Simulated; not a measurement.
**ZrOs: a vibration from a frozen displacement**

Theory: DFT PBE, scalar-relativistic, plane waves, PAW. Cutoff 420 eV, Γ-centred 14×14×14 k-points, Gaussian smearing of 0.15 eV. Spin–orbit coupling is left out, which matters for the heavy elements here. No spin polarisation. Energies are free energies at this smearing, counted from the undisturbed cell; pressure is positive in compression.

Zero of the scan (as given, not relaxed at this level; it stands at 3.8 GPa, and it needn't be the usual structure):

```yaml
crystal:
  lattice:
    - [3.26300, 0.00000, 0.00000]
    - [0.00000, 3.26300, 0.00000]
    - [0.00000, 0.00000, 3.26300]
  atoms:
    - { symbol: Zr, position: [0.50000, 0.50000, 0.50000] }
    - { symbol: Os, position: [0.00000, 0.00000, 0.00000] }
```

Every Os atom is moved by x along the Cartesian unit vector (-0.577, -0.577, -0.577); the cell and all other atoms stay fixed. The cell's volume is 34.74 Å³; the moved atoms weigh 190.230 u together and the others 91.224 u. Some rows repeat others by symmetry and weren't run.

| x (Å) | ΔE (meV/cell) | total force on the moved atoms along the move (eV/Å) | pressure (GPa) |
| --- | --- | --- | --- |
| -0.5000 | 1125.43 | 5.4118 | 22.6404 |
| -0.4375 | 823.37 | 4.2858 | 18.1284 |
| -0.3750 | 585.22 | 3.3739 | 14.2471 |
| -0.3125 | 397.06 | 2.6745 | 10.9250 |
| -0.2500 | 249.06 | 2.0689 | 8.2583 |
| -0.1875 | 137.61 | 1.5039 | 6.2598 |
| -0.1250 | 60.30 | 0.9758 | 4.8892 |
| -0.0625 | 14.95 | 0.4796 | 4.0878 |
| 0.0000 | 0.00 | 0.0000 | 3.8220 |
| 0.0625 | 14.95 | -0.4796 | 4.0878 |
| 0.1250 | 60.30 | -0.9758 | 4.8892 |
| 0.1875 | 137.61 | -1.5039 | 6.2598 |
| 0.2500 | 249.06 | -2.0689 | 8.2583 |
| 0.3125 | 397.06 | -2.6745 | 10.9250 |
| 0.3750 | 585.22 | -3.3739 | 14.2471 |
| 0.4375 | 823.37 | -4.2858 | 18.1284 |
| 0.5000 | 1125.43 | -5.4118 | 22.6404 |

What frequency belongs to this motion?

The force constant is k = −dF/dx = 7.674 eV/Å², from the parabola through x = -0.0625, 0 and 0.0625. In every cell the moved atoms swing against the rest, so the mass is μ = m₁m₂/(m₁ + m₂) = 61.657 u, and ν̃ = 521.5 cm⁻¹ × √(|k|/μ) = 184 cm⁻¹, at this cell's pressure of 3.8 GPa. To first order in x, and within 1 %, the force on every atom lies along the move and, within each of the two groups, in proportion to the atom's mass, so this is itself a mode at the zone centre of this cell.

How far does the harmonic law reach?

At x = -0.500 Å, kx²/2 = 959.21 meV against the computed 1125.43 meV (+17.3 %): the well stiffens in this direction at large amplitude.

The pressure changes with x². What does that say about the frequency under compression?

With E = k(V)x²/2, k ∝ V^(−2γ) and x scaling with the cell as V^(1/3), P − P0 = −∂E/∂V = (2γ − 2/3) ΔE/V. At x = 0.1250 Å, V(P − P0) = 34.74 × 1.06721 / 160.2 eV = 231.41 meV and ΔE = 60.30 meV, so γ = 1/3 + V(P − P0)/(2ΔE) = 2.25. This is the Grüneisen parameter of the motion under uniform scaling of the cell: shrinking the cell evenly by 1 % in volume raises the frequency by about 2.25 %.

In a metal these slopes depend on the k mesh and the smearing.

Run times: 9 of the runs behind this (PBE single point; inputs of 2 atoms) took 1.2 to 4 s of wall time each (median 3.9 s), on one thread (processor not recorded). The program was a development build.
